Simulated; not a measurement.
SnGe:
```cif
data_Ge2Sn2
_chemical_formula_sum 'Ge2 Sn2'
_space_group_name_H-M_alt 'P 1'
_space_group_IT_number 1
_cell_length_a 4.29960
_cell_length_b 4.32972
_cell_length_c 6.15807
_cell_angle_alpha 90.000
_cell_angle_beta 90.000
_cell_angle_gamma 90.000
loop_
_space_group_symop_operation_xyz
  'x, y, z'
loop_
_atom_site_label
_atom_site_type_symbol
_atom_site_fract_x
_atom_site_fract_y
_atom_site_fract_z
_atom_site_occupancy
Ge1 Ge 0.75000 0.00000 0.89092 1
Ge2 Ge 0.25000 0.00000 0.10908 1
Sn1 Sn 0.25000 0.50000 0.35691 1
Sn2 Sn 0.75000 0.50000 0.64309 1
```

Relaxed with PBEsol.

### Question
Which orbitals make up the states near the Fermi level in PBEsol in a plane-wave PAW code?

### Answer
Within 0.5 eV of the Fermi level: Sn 5p 47 %, Ge 4p 36 %, Ge 4s 11 %. Projections are on Löwdin-orthogonalised atomic valence shells; empty p or d shells of many metals are not among them.

### Question
Tabulate the density of states.

### Answer
States/eV per cell of 4 atoms, in 0.25 eV bins, energy from the Fermi level.

```tsv
E (eV)	total	Ge 4p	Sn 5p	Sn 5s
-7.85	0.30	0.05	0.05	0.11
-7.60	0.88	0.15	0.15	0.31
-7.35	1.12	0.19	0.20	0.35
-7.10	1.57	0.29	0.30	0.48
-6.85	2.22	0.46	0.49	0.62
-6.60	1.68	0.39	0.35	0.55
-6.35	1.31	0.32	0.26	0.47
-6.10	1.07	0.27	0.21	0.39
-5.85	0.96	0.24	0.19	0.35
-5.60	0.85	0.21	0.17	0.31
-5.35	0.69	0.18	0.13	0.24
-5.10	0.58	0.16	0.10	0.20
-4.85	0.49	0.15	0.08	0.17
-4.60	0.44	0.14	0.07	0.15
-4.35	0.41	0.15	0.06	0.13
-4.10	0.37	0.15	0.05	0.10
-3.85	0.38	0.18	0.08	0.07
-3.60	2.34	1.20	0.98	0.08
-3.35	2.81	1.36	1.24	0.11
-3.10	2.39	1.18	1.01	0.10
-2.85	3.13	1.70	1.22	0.11
-2.60	3.14	1.71	1.23	0.11
-2.35	3.49	1.91	1.38	0.10
-2.10	2.93	1.54	1.24	0.07
-1.85	2.37	1.11	1.14	0.05
-1.60	2.42	1.02	1.29	0.05
-1.35	2.28	0.93	1.25	0.04
-1.10	1.73	0.69	0.98	0.02
-0.85	1.43	0.51	0.87	0.02
-0.60	1.22	0.36	0.81	0.01
-0.35	0.70	0.23	0.44	0.01
-0.10	0.36	0.13	0.20	0.00
0.15	0.27	0.10	0.08	0.02
0.40	0.57	0.24	0.13	0.04
0.65	0.96	0.41	0.21	0.09
0.90	1.62	0.62	0.43	0.19
1.15	2.23	0.77	0.68	0.28
1.40	3.21	1.05	1.06	0.42
1.65	2.82	0.87	0.96	0.47
1.90	2.61	0.84	0.84	0.48
2.15	2.59	0.88	0.81	0.42
2.40	1.63	0.54	0.57	0.22
2.65	1.96	0.67	0.72	0.21
2.90	2.66	1.01	0.96	0.25
3.15	3.21	1.22	1.29	0.19
3.40	3.29	1.12	1.47	0.15
3.65	2.94	1.00	1.27	0.15
3.90	2.79	0.99	1.14	0.12
4.15	2.93	1.02	1.15	0.10
4.40	3.15	1.05	1.15	0.11
4.65	2.69	0.93	0.89	0.09
```

Space group Pmma. The start of the workflow was typed in or built on a structure type; neither database checked (COD, Materials Project) lists it. Its standing as an ambient phase is unchecked. Symmetry was held in the PBEsol relaxation; its stability against distortions is not shown here. Spin–orbit coupling is left out wherever it is not named.

Potentials: the earlier of the program's two PAW sets. The files were generated under PBE; for other functionals the program regenerates the frozen cores, and for LDA and PBEsol the local potential too.
